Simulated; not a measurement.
## What DFT gives for Bi2AuBrO4

```
Bi O Br Au
1.0
     3.81360   -0.02893    0.01789
    -0.02893    3.85494   -0.02664
     0.04237   -0.06310    8.97106
Bi O Br Au
2 4 1 1
Direct
  0.49213 0.47956 0.72015
  0.49645 0.51277 0.28142
  0.51623 0.97279 0.83480
  0.00176 0.51069 0.87060
  0.52129 0.02170 0.15573
  0.02270 0.47568 0.17348
  0.01279 0.99797 0.51028
  0.97650 0.00866 0.99836
```

Single point with PBE, no spin polarisation. Cutoff 420 eV, PAW datasets, 5×5×2 (shifted by 0.5, 0.5, 0.5 steps) k mesh, fermi-dirac filling (width 0.1 eV).

(1) Is the cell too large or too small?

(2) What do density and ELF say about some of the short contacts?

(3) Metal or insulator?

(4) Where is the largest force?

(5) What is the formation energy?

Origin: a cell with some sites substituted, so it need not be a known compound. Caveats: many states at the Fermi level without spin polarisation, so a magnetic state may lie lower; the k mesh is coarse if the cell is a metal; atoms or cell far from equilibrium.

Answers

(1) The pressure is 7.0 GPa (compression positive), so with the atoms held at these fractions the cell would first expand; the forces are large, so a full relaxation may end otherwise. The principal stresses 4.9, 6.8, 9.4 GPa differ, so its shape would change too.

(2) Bi–O at 2.06 Å: least valence density 0.78 e/Å³ and ELF 0.28 there. O–Au at 2.22 Å: least valence density 0.55 e/Å³ and ELF 0.24 there. O–O at 2.58 Å: least valence density 0.17 e/Å³ and ELF 0.06 there. These are pseudo-fields; inside the PAW spheres they differ from the all-electron ones.

(3) It is a metal, with about 6.9 states/eV a cell as the mean within 0.25 eV of the Fermi level, mostly O p (58 %) and Au d (34 %).

(4) The largest is on O6: 1.83 eV/Å, components (-1.14, 0.24, -1.41). It makes 155° with the line to a nearest neighbour, Bi2 at 2.06 Å, pointing away from it.

(5) -0.50 eV an atom against the elements' usual phases (free molecules for gases, crystals otherwise, with no correction for O₂ or N₂), so it is bound against them; other compounds may still compete. Relaxing would lower it.

The run behind this (8 atoms in its input) took 22 s of wall time on 2 threads (processor not recorded). The program was a development build.
